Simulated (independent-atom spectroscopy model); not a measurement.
Sr₃Ti₂O₇: X-ray fluorescence

Material: Sr₃Ti₂O₇, density 5.04 g/cm³ (from a cell in the Crystallography Open Database). Simulated primary fluorescence of a thick homogeneous sample (Sherman equation, xraylib cascade cross sections); no secondary enhancement or detector response. Only a fixed set of main lines is modelled (Kα, Kβ; from Sc Lℓ, Lη, Lα, Lβ1-4,6,15, Lγ1-3; from Gd Mα and Mβ, which are rough), and Siegbahn partners within 80 eV are merged at their weighted mean. Lines under 1 keV or 0.3 % are left out.

Conditions: 17.479 keV photons, incidence 45°, take-off 45° from the surface.

```csv
energy (keV),assignment,relative intensity,depth (μm)
4.509,"Ti Kα1,2",0.66,3.6
14.142,"Sr Kα1,2",100.0,18
15.832,"Sr Kβ1,3",17.2,19
16.085,Sr Kβ2,2.2,20
```

The depth is the 1/e sampling depth of each line in this geometry.

Task: How do the shares of the listed intensity compare with the atomic fractions?

Result: Sr: 99.5 % of the intensity, 25.0 % of the atoms; Ti: 0.5 % of the intensity, 16.7 % of the atoms. Excitation, fluorescence yield and absorption in the matrix differ from line to line. No peak is listed for O (not excited, outside the range or under the cut).
